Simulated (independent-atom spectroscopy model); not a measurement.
Angle-resolved photoemission from 1.3 nm Zr on Al₂O₃

Simulated: angle-resolved photoelectron peak ratio of a uniform film on a substrate, with effective attenuation lengths from TPP-2M inelastic mean free paths (nominal band gaps) corrected for elastic scattering by the single-scattering albedo, Dirac-Hartree-Slater cross sections, magic-angle geometry in the dipole approximation. Angles are from the surface normal. Film Zr (6.32 g/cm³) on Al₂O₃ (3.95 g/cm³), photon energy 1486.7 eV, peaks Zr 3p3/2 (film) and O 1s (substrate).

Attenuation lengths: 1.98 nm for the film peak in the film, 1.68 nm for the substrate peak in the film and 2.06 nm in the substrate.

The ratio is R = R∞·[1 − exp(−d/(L_f cos θ))]/exp(−d/(L_s cos θ)), with L_f and L_s the first two lengths and R∞ = 1.014 the ratio of the bulk signals, which holds the third.

| emission angle (°) | film/substrate ratio |
| --- | --- |
| 0 | 1.06 |
| 10 | 1.08 |
| 20 | 1.16 |
| 30 | 1.31 |
| 40 | 1.60 |
| 45 | 1.83 |
| 50 | 2.16 |
| 55 | 2.66 |
